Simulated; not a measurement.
# Zr3Cu: what symmetry allows forces and stress to be

```
CELL_PARAMETERS angstrom
4.28655 -0.01173 0.03682
-0.01173 4.67459 0.01173
0.03682 0.01173 4.28655
ATOMIC_POSITIONS crystal
Zr 0.49192 0.52489 0.98873
Zr 0.51588 0.00000 0.51588
Zr 0.98873 0.47511 0.49192
Cu 0.00348 0.00000 0.00348
```

Level of theory: DFT PBE, scalar-relativistic, plane waves, PAW.

Cutoff 420 eV; k points 8×8×8 on the computed 4-atom cell (Γ-centred); Gaussian smearing, width 0.10 eV; no spin polarisation.

This distorted cell has space group C2, with 2 operations.

Without a calculation: in which directions can each atom feel a force?

A force must be left unchanged by every operation that keeps its atom in place, so it lies in the space that those operations leave fixed. Atoms that the group maps onto each other feel forces of one size.
```csv
atom,site symmetry,operations at the site,equivalent to atom,allowed force (Cartesian)
Zr1,1,1,1,any direction
Zr2,2,2,2,"along (0.71, 0.00, 0.71)"
Zr3,1,1,1,any direction
Cu4,2,2,4,"along (0.71, 0.00, 0.71)"
```

That leaves 5 independent force components of 12, tied by 1 condition that the forces sum to zero, so 4 remain. A relaxation in this cell that keeps the symmetry moves the atoms in these directions alone.

And the stress tensor?

It must be invariant under the point group, which leaves 4 independent components: xx = zz. Further linear relations between components hold in this frame.

Do the computed values obey this?

Yes. Forces (eV/Å):
```
Zr1 -0.083 -0.321  0.456
Zr2 -0.356  0.000 -0.356
Zr3  0.456  0.321 -0.083
Cu4 -0.016  0.000 -0.016
```

Stress (GPa, compression positive, xx yy zz yz xz xy): -4.41 -7.80 -4.41 -0.57 -0.47 0.57. The program imposes the same operations on density, forces and stress, so this confirms the analysis and is no independent test of the calculation.

The PBE single point behind this (4 atoms in its input) took 18 s on one thread (processor not recorded). The program was a development build.
